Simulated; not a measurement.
Input:

Input:
```yaml
crystal:
  lattice:
    - [3.8005741431, 0.0, 0.0]
    - [-1.9002870715, 3.2913937569, 0.0]
    - [0.0, 0.0, 6.8921460011]
  atoms:
    - { symbol: Zr, position: [0.0, 0.0, 0.0] }
    - { symbol: Se, position: [0.6666666667, 0.3333333333, 0.770498493] }
    - { symbol: Se, position: [0.3333333333, 0.6666666667, 0.229501507] }
kpoints:
  mp_grid: { grid: [8, 8, 4] }
  band_path:
    path:
      - [[0.0, 0.0, 0.0], [0.5, 0.0, 0.0], [0.3333333333, 0.3333333333, 0.0], [0.0, 0.0, 0.0], [0.0, 0.0, 0.5], [0.5, 0.0, 0.5], [0.3333333333, 0.3333333333, 0.5], [0.0, 0.0, 0.5]]  # Γ-M-K-Γ-A-L-H-A
      - [[0.5, 0.0, 0.5], [0.5, 0.0, 0.0]]  # L-M
      - [[0.3333333333, 0.3333333333, 0.5], [0.3333333333, 0.3333333333, 0.0]]  # H-K
      - [VBM, CBM]
    npoints: 12
basis: { xc_grid: 2 }
hamiltonian:
  xc: pbe
  pseudopotentials: { kind: paw }
scf:
  n_extra_bands: 8
  convergence: { dr2_threshold: 0.0000000001 }
  occupations: { method: fixed }
checkpoint: { write: static.run }
output:
  forces: true
  stress: true
  eigenvalues: true
  cutoff_correction: 700 eV
  dos:
    e_range: [-15.0, 12.0]
    de: 0.05
    nscf_kmesh: { grid: [13, 13, 6] }
    projected: { site_lists: { cell: [Se, Zr] } }
```

Output (shortened):

```
Pseudopotential: Zr, paw, valence charge 12
Pseudopotential: Se, paw, valence charge 16
Functional definition: PBE
Crystal: 3 atoms, lattice volume = 86.215 Å³
Basis set: ecut = 420 eV, 1691 PW (Γ), exchange–correlation on 54×54×96 points (8 copies of the dense FFT grid, shifted against one another)
Bands: 30, of which v1, the nominal top of the filled ones, is band 22 counted from 1 (21 counted from 0)
Symmetry: 12 space group operations
Space group: P-3m1 (ITA 164), of the structure as read, at distance tolerance 4.4e-5 Å
k-points: 35 of 256
SCF iter   1: F=—  HF=-15126.070760 eV  |F-HF|=—  |Δ(HF+E_count)|=         —  Δρ=1.20e-3  dr2=1.73e-3  ethr=1.77e-3  ⟨swp⟩=4.1  Hψ=3750  notcnv=0  defer=162
preconditioner: auto → Resta (q_TF=auto, 2.439 Å⁻¹)
SCF iter   2: F=—  HF=-15126.070600 eV  |F-HF|=—  |Δ(HF+E_count)|=   1.60e-4  Δρ=6.57e-4  dr2=1.97e-4  ethr=3.94e-6  ⟨swp⟩=2.0  Hψ=2170  notcnv=0  defer=210
SCF iter   3: F=—  HF=-15126.070754 eV  |F-HF|=—  |Δ(HF+E_count)|=   1.54e-4  Δρ=3.35e-4  dr2=6.47e-5  ethr=4.48e-7  ⟨swp⟩=3.0  Hψ=1740  notcnv=0  defer=190
SCF iter   4: F=—  HF=-15126.070834 eV  |F-HF|=—  |Δ(HF+E_count)|=   8.00e-5  Δρ=5.91e-5  dr2=3.79e-6  ethr=1.47e-7  ⟨swp⟩=2.0  Hψ=1242  notcnv=0  defer=167
SCF iter   5: F=—  HF=-15126.070841 eV  |F-HF|=—  |Δ(HF+E_count)|=   6.80e-6  Δρ=1.88e-5  dr2=3.55e-7  ethr=8.62e-9  ⟨swp⟩=2.0  Hψ=1235  notcnv=0  defer=79
SCF iter   6: F=—  HF=-15126.070842 eV  |F-HF|=—  |Δ(HF+E_count)|=   1.01e-6  Δρ=4.54e-6  dr2=2.05e-8  ethr=8.07e-10  ⟨swp⟩=2.0  Hψ=1255  notcnv=0  defer=86
SCF iter   7: F=—  HF=-15126.070842 eV  |F-HF|=—  |Δ(HF+E_count)|=   5.88e-8  Δρ=9.31e-7  dr2=2.08e-9  ethr=4.66e-11  ⟨swp⟩=2.2  Hψ=1693  notcnv=0  defer=90
SCF iter   8: F=-15126.070842 eV  HF=-15126.070842 eV  |F-HF|=2.73e-11  |Δ(HF+E_count)|=   1.02e-9  Δρ=2.41e-7  dr2=9.01e-11  ethr=1.00e-12  ⟨swp⟩=9.1  Hψ=6157  notcnv=0
SCF 1 converged in 8 iterations: F = -15126.070842 eV  dr2 = 9.01e-11
NSCF: frozen V_eff on 34 k-points
NSCF: frozen V_eff on 34 k-points
NSCF: frozen V_eff on 34 k-points
NSCF: frozen V_eff on 34 k-points
NSCF: frozen V_eff on 5 k-points
NSCF: frozen V_eff on 11 k-points
NSCF: frozen V_eff on 11 k-points
NSCF: frozen V_eff on 11 k-points
NSCF: frozen V_eff on 11 k-points
NSCF: frozen V_eff on 11 k-points
NSCF: frozen V_eff on 124 k-points
NSCF: frozen V_eff on 112 k-points
SCF converged after 8 iterations
Free energy (F): -15126.070842 eV
Harris-Foulkes:  -15126.070842 eV  (|F-HF|=2.73e-11)
Internal energy: -15126.070842 eV  (E = F + TS)
E sigma→0 (E₀):  -15126.070842 eV
Estimated correction to a cutoff of 700 eV: -0.001474 eV
Fermi energy:    7.184291 eV
--- Per-component energies (eV) ---
  E_band       = -960.914558
  E_kinetic    = 569.060595
  E_local      = -6584.495955  (includes V_loc(G=0)·N_el)
  E_nonlocal   = -1114.097493
  E_hartree    = 3098.477798
  E_xc         = -370.684666
  E_vxc        = -387.938985  (∫ρ·V_xc dr)
  E_paw        = -6775.294143  (= ΣΔE_a)
  E_vpaw       = 359.602444  (= ΣTr[D̂ρ^β])
  E_aug_tail   = -0.001170  (compensation charges beyond the density's cutoff)
  E_ewald      = -3949.035808
  E_smearing   =  0.000000  (= −TS)
  E_closure    = 0.000000  (closes the sum)
  Σ components = -15126.070842   (vs F -15126.070842, Δ=0.00e0)
  [band-id]    e_kinetic+e_local+e_nonlocal+2·e_hartree+e_vxc+e_vpaw+e_augmentation_tail = -960.914968   (vs E_band -960.914558, Δ=-4.10e-4)
--- Forces (eV/Å), atoms counted from 1 ---
  atom   1  Zr     0.00000000     0.00000000     0.00000000
  atom   2  Se     0.00000000     0.00000000    -0.00006533
  atom   3  Se     0.00000000     0.00000000     0.00006533
  max |Σ_I F_I| component: 2.31e-18 eV/Å
--- Stress (GPa, compression-positive) ---
        0.000254       0.000000       0.000000
        0.000000       0.000254       0.000000
        0.000000       0.000000       0.000782
  P = ⅓ Tr σ = 0.0004 GPa (0.004 kbar)
--- Band table (eV; the first three rows and the last of 35) ---
  k-point 0: bands = ["-42.2905", "-39.6157", "-39.6157", "-39.6156", "-39.6156", "-39.6093", "-39.6093", "-39.6091", "-39.6090", "-39.6090", "-39.6089", "-20.3232", "-20.2187", "-20.2187", "-5.7748", "-4.8073", "2.9049", "4.6782", "4.6782", "6.6772", …
  k-point 1: bands = ["-42.2905", "-39.6157", "-39.6157", "-39.6156", "-39.6156", "-39.6093", "-39.6093", "-39.6091", "-39.6090", "-39.6090", "-39.6090", "-20.3232", "-20.2187", "-20.2187", "-5.7374", "-4.8625", "3.1288", "4.6842", "4.6842", "6.0893", …
  k-point 2: bands = ["-42.2905", "-39.6157", "-39.6157", "-39.6155", "-39.6155", "-39.6093", "-39.6093", "-39.6091", "-39.6090", "-39.6090", "-39.6090", "-20.3233", "-20.2187", "-20.2187", "-5.6952", "-4.9224", "3.4214", "4.6902", "4.6902", "5.5300", …
  k-point 34: bands = ["-42.2799", "-39.6157", "-39.6156", "-39.6155", "-39.6129", "-39.6092", "-39.6090", "-39.6090", "-39.6088", "-39.6086", "-39.6085", "-20.3613", "-20.3128", "-20.2765", "-4.7775", "-4.6593", "3.3569", "3.7560", "4.3045", "4.9172", …
```

Cost: about 30 core-seconds (a rough figure) on shared cores.

The cell was relaxed with PBE under the symmetry of its start. The run is not spin-polarised. A crystal of weakly bound layers computed without a dispersion correction: the cell and the soft elastic constants depend strongly on that. Scalar-relativistic: spin–orbit coupling is off unless named, which matters more the heavier the elements.

Potentials: the later of the program's two PAW sets.

The program is a plane-wave DFT code.
